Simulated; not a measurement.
# PPt: what symmetry allows forces and stress to be

```xyz
4
Lattice="3.5520 0.0000 0.0000 -1.7760 3.0761 0.0000 0.0000 0.0000 6.6013" Properties=species:S:1:pos:R:3 pbc="T T T"
P     1.7760    1.0254    3.3523
P     0.0000    2.0507    0.0517
Pt    1.7760    1.0254    5.7245
Pt    0.0000    2.0507    2.4238
```

These are results of DFT PBE, scalar-relativistic, plane waves, PAW, not measurements.

Cutoff 420 eV; k points 15×15×8 on the computed 4-atom cell (Γ-centred); Gaussian smearing, width 0.10 eV; no spin polarisation.

This distorted cell has space group P6_3mc, with 12 operations.

Problem. Without a calculation: in which directions can each atom feel a force?

Solution. A force must be left unchanged by every operation that keeps its atom in place, so it lies in the space that those operations leave fixed. Atoms that the group maps onto each other feel forces of one size.
```csv
atom,site symmetry,operations at the site,equivalent to atom,allowed force (Cartesian)
P1,3m.,6,1,"along (0.00, 0.00, 1.00)"
P2,3m.,6,1,"along (0.00, 0.00, 1.00)"
Pt3,3m.,6,3,"along (0.00, 0.00, 1.00)"
Pt4,3m.,6,3,"along (0.00, 0.00, 1.00)"
```

That leaves 2 independent force components of 12, tied by 1 condition that the forces sum to zero, so 1 remains. A relaxation in this cell that keeps the symmetry moves the atoms in these directions alone.

Problem. And the stress tensor?

Solution. It must be invariant under the point group, which leaves 2 independent components: yz, xz, xy vanish; xx = yy.

Problem. Do the computed values obey this?

Solution. Yes. Forces (eV/Å):
```
P1   0.000  0.000  0.742
P2   0.000  0.000  0.742
Pt3  0.000  0.000 -0.742
Pt4  0.000  0.000 -0.742
```

Stress (GPa, compression positive, xx yy zz yz xz xy): 11.08 11.08 7.19 0.00 0.00 0.00. The program imposes the same operations on density, forces and stress, so this confirms the analysis and is no independent test of the calculation.

Spin–orbit coupling is left out, which can shift energies with elements as heavy as these.

Run time: the PBE single point behind this (4 atoms in its input) took 25 s on one thread (processor not recorded). The program was a development build.
